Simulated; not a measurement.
Input:

Input:
```yaml
crystal:
  lattice:
    - [4.5155706357, 0.0, 0.0]
    - [-2.2577853178, 3.9105988831, 0.0]
    - [0.0, 0.0, 2.7969401541]
  atoms:
    - { symbol: Ti, position: [0.0, 0.0, 0.0] }
    - { symbol: Ti, position: [0.3333333333, 0.6666666667, 0.5] }
    - { symbol: Ti, position: [0.6666666667, 0.3333333333, 0.5] }
kpoints:
  mp_grid: { grid: [11, 11, 15] }
basis: { xc_grid: 2 }
hamiltonian:
  xc: pbesol
  pseudopotentials: { paw: { folder: ./paw }, kind: paw }
scf:
  occupations: { method: gaussian, width: 0.1 }
relax:
  f_tol: 0.01
  max_steps: 60
  cell: { stress_tol: 0.015 }
output: { eigenvalues: true }
```

Output (shortened):

```
Pseudopotential: Ti, paw, valence charge 12
Functional definition: PBEsol
Crystal: 3 atoms, lattice volume = 49.390 Å³
Basis set: ecut = 420 eV, 951 PW (Γ), exchange–correlation on 64×64×40 points (8 copies of the dense FFT grid, shifted against one another)
Bands: 22, of which v1, the nominal top of the filled ones, is band 18 counted from 1 (17 counted from 0)
Symmetry: 24 space group operations
Space group: P6/mmm (ITA 191), of the structure as read, at distance tolerance 3.7e-5 Å
k-points: 128 of 1815
SCF iter   1: F=—  HF=-7422.515923 eV  |F-HF|=—  |Δ(HF+E_count)|=         —  Δρ=6.69e-2  dr2=2.45e0  ethr=3.10e-3  ⟨swp⟩=3.1  Hψ=9706  notcnv=0
preconditioner: auto → none
SCF iter   2: F=—  HF=-7421.937613 eV  |F-HF|=—  |Δ(HF+E_count)|=   5.78e-1  Δρ=3.38e-2  dr2=7.06e-1  ethr=3.10e-3  ⟨swp⟩=2.2  Hψ=5209  notcnv=0
SCF iter   3: F=—  HF=-7421.749698 eV  |F-HF|=—  |Δ(HF+E_count)|=   1.88e-1  Δρ=4.76e-3  dr2=1.78e-2  ethr=1.96e-3  ⟨swp⟩=2.1  Hψ=4077  notcnv=0
SCF iter   4: F=—  HF=-7421.749618 eV  |F-HF|=—  |Δ(HF+E_count)|=   8.05e-5  Δρ=1.01e-3  dr2=5.97e-4  ethr=4.95e-5  ⟨swp⟩=2.0  Hψ=3984  notcnv=0
SCF iter   5: F=—  HF=-7421.749668 eV  |F-HF|=—  |Δ(HF+E_count)|=   5.00e-5  Δρ=2.94e-4  dr2=5.63e-5  ethr=1.66e-6  ⟨swp⟩=2.0  Hψ=3921  notcnv=0
SCF iter   6: F=—  HF=-7421.749627 eV  |F-HF|=—  |Δ(HF+E_count)|=   4.08e-5  Δρ=1.02e-4  dr2=9.32e-6  ethr=1.56e-7  ⟨swp⟩=2.0  Hψ=4216  notcnv=0
SCF iter   7: F=—  HF=-7421.749627 eV  |F-HF|=—  |Δ(HF+E_count)|=   3.25e-8  Δρ=1.49e-5  dr2=1.03e-7  ethr=2.59e-8  ⟨swp⟩=1.6  Hψ=2940  notcnv=0
SCF iter   8: F=-7421.749627 eV  HF=-7421.749627 eV  |F-HF|=1.06e-8  |Δ(HF+E_count)|=   1.27e-8  Δρ=4.52e-6  dr2=1.27e-8  ethr=2.78e-10  ⟨swp⟩=3.8  Hψ=8374  notcnv=0
SCF 1 converged in 8 iterations: F = -7421.749627 eV  dr2 = 1.27e-8
relax step   1: F+E_penalty+E_count = -7421.74962691 eV  Δ(F+E_penalty+E_count) = +0.000e0 eV  max|allowed force component| = 3.701e-17 eV/Å  Δτ_max = 0.0000 Å  P = +0.021 GPa  Ω = 49.390 Å³  (8 SCF iters, dr2 threshold 1.00e-7 eV, accepted)
Crystal: 3 atoms, lattice volume = 49.414 Å³
iter 1 solved again at ethr=2.67e-8 eV; its pass at ethr=3.10e-3 eV (dr2=9.62e-6 eV) is discarded
SCF iter   1: F=—  HF=-7421.749671 eV  |F-HF|=—  |Δ(HF+E_count)|=         —  Δρ=1.22e-4  dr2=1.13e-5  ethr=2.67e-8  ⟨swp⟩=2.0  Hψ=16303  notcnv=0
preconditioner: auto → none
SCF iter   2: F=—  HF=-7421.749639 eV  |F-HF|=—  |Δ(HF+E_count)|=   3.18e-5  Δρ=3.39e-5  dr2=6.11e-7  ethr=2.67e-8  ⟨swp⟩=2.0  Hψ=3256  notcnv=0
iter 3 did not close the SCF: its close was put off for the readings that it lacked (scf_convergence_deferred on its scf_iter line)
SCF iter   3: F=-7421.749639 eV  HF=-7421.749639 eV  |F-HF|=1.63e-8  |Δ(HF+E_count)|=   5.83e-8  Δρ=8.60e-6  dr2=3.07e-8  ethr=1.70e-9  ⟨swp⟩=1.9  Hψ=3179  notcnv=0
iter 4 did not close the SCF: its close was put off for the readings that it lacked (scf_convergence_deferred on its scf_iter line)
SCF iter   4: F=-7421.749639 eV  HF=-7421.749639 eV  |F-HF|=1.24e-10  |Δ(HF+E_count)|=   1.95e-9  Δρ=2.43e-6  dr2=1.31e-9  ethr=8.54e-11  ⟨swp⟩=2.1  Hψ=3718  notcnv=0
iter 5 did not close the SCF: its close was put off for the readings that it lacked (scf_convergence_deferred on its scf_iter line)
SCF iter   5: F=-7421.749639 eV  HF=-7421.749639 eV  |F-HF|=4.27e-11  |Δ(HF+E_count)|=  1.74e-10  Δρ=3.49e-7  dr2=6.57e-11  ethr=3.65e-12  ⟨swp⟩=2.0  Hψ=4982  notcnv=0
SCF iter   6: F=-7421.749639 eV  HF=-7421.749639 eV  |F-HF|=6.37e-12  |Δ(HF+E_count)|=  8.19e-12  Δρ=7.85e-8  dr2=6.16e-12  ethr=1.00e-12  ⟨swp⟩=1.0  Hψ=6144  notcnv=0
SCF 2 converged in 6 iterations: F = -7421.749639 eV  dr2 = 6.16e-12
relax step   2: F+E_penalty+E_count = -7421.74963870 eV  Δ(F+E_penalty+E_count) = -1.179e-5 eV  max|allowed force component| = 3.331e-16 eV/Å  Δτ_max = 0.0000 Å  P = -0.045 GPa  Ω = 49.414 Å³  energy of the carried Pulay correction = -5.053e-6 eV  (6 SCF …
Crystal: 3 atoms, lattice volume = 49.397 Å³
iter 1 solved again at ethr=7.28e-10 eV; its pass at ethr=3.10e-3 eV (dr2=2.62e-7 eV) is discarded
SCF iter   1: F=—  HF=-7421.749677 eV  |F-HF|=—  |Δ(HF+E_count)|=         —  Δρ=2.61e-5  dr2=3.73e-7  ethr=7.28e-10  ⟨swp⟩=2.1  Hψ=16700  notcnv=0
preconditioner: auto → none
SCF iter   2: F=—  HF=-7421.749647 eV  |F-HF|=—  |Δ(HF+E_count)|=   3.04e-5  Δρ=8.48e-6  dr2=2.14e-8  ethr=7.28e-10  ⟨swp⟩=3.0  Hψ=5291  notcnv=0
iter 3 did not close the SCF: its close was put off for the readings that it lacked (scf_convergence_deferred on its scf_iter line)
SCF iter   3: F=-7421.749647 eV  HF=-7421.749647 eV  |F-HF|=1.27e-9  |Δ(HF+E_count)|=   6.77e-9  Δρ=2.12e-6  dr2=7.69e-10  ethr=5.94e-11  ⟨swp⟩=2.1  Hψ=3464  notcnv=0
iter 4 did not close the SCF: its close was put off for the readings that it lacked (scf_convergence_deferred on its scf_iter line)
SCF iter   4: F=-7421.749647 eV  HF=-7421.749647 eV  |F-HF|=3.73e-11  |Δ(HF+E_count)|=   1.43e-9  Δρ=5.47e-7  dr2=7.72e-11  ethr=2.14e-12  ⟨swp⟩=2.0  Hψ=3705  notcnv=0
iter 5 did not close the SCF: its close was put off for the readings that it lacked (scf_convergence_deferred on its scf_iter line)
SCF iter   5: F=-7421.749647 eV  HF=-7421.749647 eV  |F-HF|=9.09e-13  |Δ(HF+E_count)|=  5.82e-11  Δρ=4.98e-8  dr2=1.21e-12  ethr=1.00e-12  ⟨swp⟩=1.0  Hψ=2816  notcnv=0
SCF iter   6: F=-7421.749647 eV  HF=-7421.749647 eV  |F-HF|=9.09e-13  |Δ(HF+E_count)|=    0.00e0  Δρ=1.71e-8  dr2=3.07e-13  ethr=1.00e-12  ⟨swp⟩=1.0  Hψ=6145  notcnv=0
SCF 3 converged in 6 iterations: F = -7421.749647 eV  dr2 = 3.07e-13
relax step   3: F+E_penalty+E_count = -7421.74964683 eV  Δ(F+E_penalty+E_count) = -8.127e-6 eV  max|allowed force component| = 1.850e-16 eV/Å  Δτ_max = 0.0000 Å  P = -0.001 GPa  Ω = 49.397 Å³  energy of the carried Pulay correction = -1.350e-6 eV  (6 SCF …
Crystal: 3 atoms, lattice volume = 49.397 Å³
iter 1 solved again at ethr=2.06e-8 eV; its pass at ethr=3.10e-3 eV (dr2=7.40e-6 eV) is discarded
SCF iter   1: F=—  HF=-7421.749677 eV  |F-HF|=—  |Δ(HF+E_count)|=         —  Δρ=9.27e-7  dr2=1.50e-10  ethr=2.06e-8  ⟨swp⟩=3.0  Hψ=17118  notcnv=0
preconditioner: auto → none
SCF iter   2: F=—  HF=-7421.749648 eV  |F-HF|=—  |Δ(HF+E_count)|=   2.91e-5  Δρ=4.04e-7  dr2=8.43e-11  ethr=1.00e-12  ⟨swp⟩=2.9  Hψ=5890  notcnv=0
SCF iter   3: F=—  HF=-7421.749648 eV  |F-HF|=—  |Δ(HF+E_count)|=  6.37e-12  Δρ=2.42e-7  dr2=1.77e-11  ethr=1.00e-12  ⟨swp⟩=1.0  Hψ=2816  notcnv=0
iter 4 did not close the SCF: its close was put off for the readings that it lacked (scf_convergence_deferred on its scf_iter line)
SCF iter   4: F=-7421.749648 eV  HF=-7421.749648 eV  |F-HF|=0.00e0  |Δ(HF+E_count)|=  1.82e-12  Δρ=3.87e-8  dr2=4.26e-13  ethr=1.00e-12  ⟨swp⟩=1.0  Hψ=2816  notcnv=0
iter 5 did not close the SCF: its close was put off for the readings that it lacked (scf_convergence_deferred on its scf_iter line)
SCF iter   5: F=-7421.749648 eV  HF=-7421.749648 eV  |F-HF|=0.00e0  |Δ(HF+E_count)|=    0.00e0  Δρ=1.93e-8  dr2=2.18e-13  ethr=1.00e-12  ⟨swp⟩=1.0  Hψ=2816  notcnv=0
iter 6 did not close the SCF: its close was put off for the readings that it lacked (scf_convergence_deferred on its scf_iter line)
SCF iter   6: F=-7421.749648 eV  HF=-7421.749648 eV  |F-HF|=1.82e-12  |Δ(HF+E_count)|=  9.09e-13  Δρ=8.39e-9  dr2=3.29e-14  ethr=1.00e-12  ⟨swp⟩=1.0  Hψ=2816  notcnv=0
iter 7 did not close the SCF: its close was put off for the readings that it lacked (scf_convergence_deferred on its scf_iter line)
SCF iter   7: F=-7421.749648 eV  HF=-7421.749648 eV  |F-HF|=9.09e-13  |Δ(HF+E_count)|=  1.82e-12  Δρ=2.06e-9  dr2=1.80e-15  ethr=1.00e-12  ⟨swp⟩=1.0  Hψ=2816  notcnv=0
SCF iter   8: F=-7421.749648 eV  HF=-7421.749648 eV  |F-HF|=9.09e-13  |Δ(HF+E_count)|=  9.09e-13  Δρ=1.02e-9  dr2=4.77e-16  ethr=1.00e-12  ⟨swp⟩=1.0  Hψ=6144  notcnv=0
SCF 4 converged in 8 iterations: F = -7421.749648 eV  dr2 = 4.77e-16
relax step   4: F+E_penalty+E_count = -7421.74964751 eV  Δ(F+E_penalty+E_count) = -6.861e-7 eV  max|allowed force component| = 2.220e-16 eV/Å  Δτ_max = 0.0000 Å  P = -0.001 GPa  Ω = 49.397 Å³  stress off target by 1.01e-3 GPa  SCF on the basis re-selected at …
basis re-selected at this cell: Δ(F+E_penalty+E_count) = -6.861e-7 eV, ΔP =  0.000 GPa vs the last step
the relaxation is at rest under the 24 symmetry operations that the run kept from its start: a minimum is not shown …
SCF converged after 8 iterations
Stability not checked: this state was not tested for a lower state beside it, because too few of the mixer's solves of this state at the end of the SCF gave a …
Free energy (F): -7421.749648 eV
Harris-Foulkes:  -7421.749648 eV  (|F-HF|=9.09e-13)
Internal energy: -7421.735986 eV  (E = F + TS)
E sigma→0 (E₀):  -7421.742817 eV
Entropy (-TS):   -0.013661 eV (-4.554 meV/atom)
Fermi energy:    13.896358 eV
--- Per-component energies (eV) ---
  E_band       = -445.771822
  E_kinetic    = 846.283471
  E_local      = -2541.707519  (includes V_loc(G=0)·N_el)
  E_nonlocal   = 186.322660
  E_hartree    = 1010.708228
  E_xc         = -346.579255
  E_vxc        = -436.072904  (∫ρ·V_xc dr)
  E_paw        = -3052.490512  (= ΣΔE_a)
  E_vpaw       = -522.013739  (= ΣTr[D̂ρ^β])
  E_aug_tail   = -0.000248  (compensation charges beyond the density's cutoff)
  E_ewald      = -3524.690965
  E_core_change = 0.418154  (= ΣΔE_core)
  E_smearing   = -0.013661  (= −TS)
  E_closure    = 0.000000  (closes the sum)
  Σ components = -7421.749648   (vs F -7421.749648, Δ=0.00e0)
  [band-id]    e_kinetic+e_local+e_nonlocal+2·e_hartree+e_vxc+e_vpaw+e_augmentation_tail = -445.771822   (vs E_band -445.771822, Δ=1.30e-7)
--- Forces (eV/Å), atoms counted from 1 ---
  atom   1  Ti     0.00000000     0.00000000     0.00000000
  atom   2  Ti     0.00000000     0.00000000     0.00000000
  atom   3  Ti     0.00000000     0.00000000     0.00000000
  max |Σ_I F_I| component: 1.85e-17 eV/Å
--- Stress (GPa, compression-positive) ---
       -0.001005       0.000000       0.000000
        0.000000      -0.001005       0.000000
        0.000000       0.000000      -0.000832
  P = ⅓ Tr σ = -0.0009 GPa (-0.009 kbar)
--- Band table (eV; the first three rows and the last of 128) ---
  k-point 0: bands = ["-42.6432", "-42.3787", "-42.1875", "-19.0927", "-19.0927", "-19.0094", "-19.0094", "-18.6698", "-18.4505", "-18.3602", "-18.3254", "-18.3254", "7.7322", "11.8327", "13.1778", "13.1778", "13.2769", "13.2769", "13.8874", "14.6073", "15.2402", "15.2402"]
  k-point 1: bands = ["-42.6396", "-42.3766", "-42.1848", "-19.0877", "-19.0877", "-19.0063", "-19.0063", "-18.6905", "-18.4759", "-18.3812", "-18.3259", "-18.3259", "7.8367", "11.9170", "13.1031", "13.1031", "13.2235", "13.2235", "14.0266", "14.6974", "15.1996", "15.1996"]
  k-point 2: bands = ["-42.6295", "-42.3709", "-42.1773", "-19.0735", "-19.0735", "-18.9976", "-18.9976", "-18.7487", "-18.5473", "-18.4401", "-18.3275", "-18.3275", "8.1427", "12.1480", "12.8963", "12.8963", "13.0763", "13.0763", "14.4345", "14.9656", "15.1390", "15.1390"]
  k-point 127: bands = ["-42.5591", "-42.2416", "-42.2202", "-19.2766", "-19.1216", "-19.0797", "-18.8598", "-18.8128", "-18.7910", "-18.6769", "-18.6011", "-18.2585", "11.1473", "12.2095", "12.5085", "12.6857", "12.8800", "12.9448", "14.2675", "14.5637", "14.7790", "14.9468"]
--- Relaxed structure (3 steps of the walk, 3 accepted, 1 SCFs on fresh bases) ---
  F+E_penalty+E_count = -7421.74964751 eV   max|allowed force component| = 2.220e-16 eV/Å   (the final SCF, on the basis selected at the relaxed cell)
  cell:  # Å, volume = 49.3967 Å³
    - [4.514242379493719, -2.885901891662337e-11, 0.0]
    - [-2.2571211897218673, 3.9094485794963028, 0.0]
    - [0.0, 0.0, 2.7989679039669806]
  atoms:
    - { symbol: Ti, position: [0.0, 0.0, 0.0] }
    - { symbol: Ti, position: [0.3333333333333333, 0.6666666666666665, 0.4999999999999999] }
    - { symbol: Ti, position: [0.6666666666666665, 0.33333333333333326, 0.4999999999999999] }
```

Cost: about 40 core-seconds (a rough figure) on shared cores.

This is a known high-pressure phase of the composition, computed here at zero pressure and temperature. Symmetry was held in the PBEsol relaxation; whether a distortion lowers the energy is not shown. No spin polarisation was allowed.

Potentials: the earlier of the program's two PAW sets. The files were generated under PBE; for other functionals the program regenerates the frozen cores, and for LDA and PBEsol the local potential too.

The program is a plane-wave DFT code.
